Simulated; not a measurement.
Theory: DFT PBE, scalar-relativistic, plane waves, PAW. Settings: cutoff 420 eV, Γ-centred meshes spaced at most about 0.3 Å⁻¹, and about 0.25 Å⁻¹ or finer for metals (2π included), Gaussian smearing. No spin polarisation.

Temperature and zero-point effects are left out.

Compare these two cells of AlSiMo, each relaxed at this level.

A.

```xyz
3
Lattice="3.4604 0.0000 0.0000 0.0000 3.4604 0.0000 0.0000 0.0000 5.0161" Properties=species:S:1:pos:R:3 pbc="T T T"
Al    0.0000    0.0000    0.0000
Si    1.7302    1.7302    2.5081
Mo    0.0000    0.0000    2.5081
```

B.

```xyz
6
Lattice="5.0424 0.0000 0.0000 0.0000 4.0757 0.0000 0.0000 0.0000 5.3124" Properties=species:S:1:pos:R:3 pbc="T T T"
Al    3.7818    2.0378    3.3177
Al    1.2606    2.0378    1.9947
Si    2.5212    0.0000    0.0000
Si    0.0000    0.0000    0.0000
Mo    3.7818    2.0378    0.6903
Mo    1.2606    2.0378    4.6221
```

Question: Which is lower in energy, and by how much?

Answer: B is lower, by 0.32 eV/atom. A has space group P4/mmm (No. 123), 20.0 Å³/atom and no gap on its mesh; B has space group Pmma (No. 51), 18.2 Å³/atom and no gap. Counting Si atoms around Al and Mo (those within 1.25 times the shortest such distance or 1.15 times the sum of covalent radii, 1.27 where that leaves under three; the shortest distance is added where it exceeds 1.18 times the sum of covalent radii), A has Al 8 from 3.5 Å, Mo 4 and B has Al 4 from 3.1 Å, Mo 4. B holds Si–Si chains (shortest 2.52 Å); in A the shortest Si–Si distance is 3.46 Å. The denser one is the lower, and pressure would at first widen the difference. Even the lower one lies +0.07 eV/atom against the reference forms of the elements (uncorrected), so neither is stable at this level. Origin: A, invented; B, invented, then shaken at random and relaxed again. Shaken at random and relaxed again, A falls into B, 0.32 eV/atom lower, so it is a saddle point or a shallow minimum.

Cells without such a test can be saddle points.
